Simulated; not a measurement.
PbSe:
```cif
data_PbSe
_chemical_formula_sum 'Pb1 Se1'
_space_group_name_H-M_alt 'P 1'
_space_group_IT_number 1
_cell_length_a 4.33725
_cell_length_b 4.33725
_cell_length_c 4.33725
_cell_angle_alpha 60.000
_cell_angle_beta 60.000
_cell_angle_gamma 60.000
loop_
_space_group_symop_operation_xyz
  'x, y, z'
loop_
_atom_site_label
_atom_site_type_symbol
_atom_site_fract_x
_atom_site_fract_y
_atom_site_fract_z
_atom_site_occupancy
Pb1 Pb 0.00000 0.00000 0.00000 1
Se1 Se 0.50000 0.50000 0.50000 1
```

Relaxed with PBE+D3(BJ). The unnamed program at the PBE+D3(BJ) level (PAW) gives a gap of 0.31 eV.

Q: What gap does HSE06 give on the same cell (PAW)?

A: 0.71 eV, 0.40 eV more. The hybrid was solved on a coarser mesh and at special points; its gap is the smallest among all of these.

```
k  v1 PBE+D3(BJ)  c1 PBE+D3(BJ)  v1 HSE06  c1 HSE06
-  -------------  -------------  --------  --------
Γ          -1.85           4.70         ?         ?
X          -3.20           3.72         ?         ?
L           0.00           0.31      0.00      0.71
W          -0.78           1.90         ?         ?
K          -2.37           3.39         ?         ?
```

Q: Top valence (v1) and lowest conduction level (c1) in eV from each method's valence maximum (which need not be a listed point): supply the withheld HSE06 values.

A: 
- W, v1 HSE06: -0.95
- W, c1 HSE06: 2.40
- K, v1 HSE06: -2.64
- K, c1 HSE06: 3.97
- Γ, v1 HSE06: -2.18
- Γ, c1 HSE06: 5.45
- X, v1 HSE06: -3.65
- X, c1 HSE06: 4.17

Cost on shared cores: the PBE+D3(BJ) run (SCF on a 8×8×8 mesh, then bands and DOS) roughly 14 core-seconds, the HSE06 run (SCF on 6×6×6, then a few points) very roughly 3 core-minutes; the tasks are unlike.

Space group Fm-3m (rock salt). Symmetry was held in the PBE+D3(BJ) relaxation; of distortions, only those at the zone centre were tested. The volume moved by -18 % from the start of the relaxation. Spin–orbit coupling is left out wherever it is not named.

Potentials: the later of the program's two PAW sets.
